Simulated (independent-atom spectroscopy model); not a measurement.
# X-ray reflectivity of Zr / InP

Simulated: specular X-ray reflectivity by Parratt recursion with Névot-Croce roughness and Henke factors; no beam divergence or background; θ is the grazing angle of incidence, not 2θ. Photon energy 10000 eV; layers from the top.

```tsv
layer	density (g/cm³)	thickness (nm)	roughness of its top (nm)
Zr	6.09	8.48	0.89
InP	4.81	substrate	0.87
```

```
θ (°)  log₁₀ R
  0.1    -0.01
 0.15    -0.03
  0.2    -0.04
 0.25    -0.26
  0.3    -0.75
 0.35    -1.22
  0.4    -1.73
 0.45    -2.23
  0.5    -2.59
 0.55    -2.72
  0.6    -2.79
 0.65    -2.92
  0.7    -3.13
 0.75    -3.41
  0.8    -3.75
 0.85    -4.09
  0.9    -4.29
 0.95    -4.35
    1    -4.41
 1.05    -4.53
  1.1    -4.73
 1.15    -5.00
  1.2    -5.34
 1.25    -5.68
  1.3    -5.91
 1.35    -6.00
  1.4    -6.06
 1.45    -6.19
  1.5    -6.39
 1.55    -6.67
  1.6    -7.02
 1.65    -7.41
  1.7    -7.70
 1.75    -7.83
  1.8    -7.91
 1.85    -8.04
  1.9    -8.25
 1.95    -8.54
    2    -8.92
```

The reflectivity stays below one half from 0.3° on. Away from its ends the grid shows no minima deeper than 0.02 in log₁₀ R, and log₁₀ R is -8.9 at 2°.
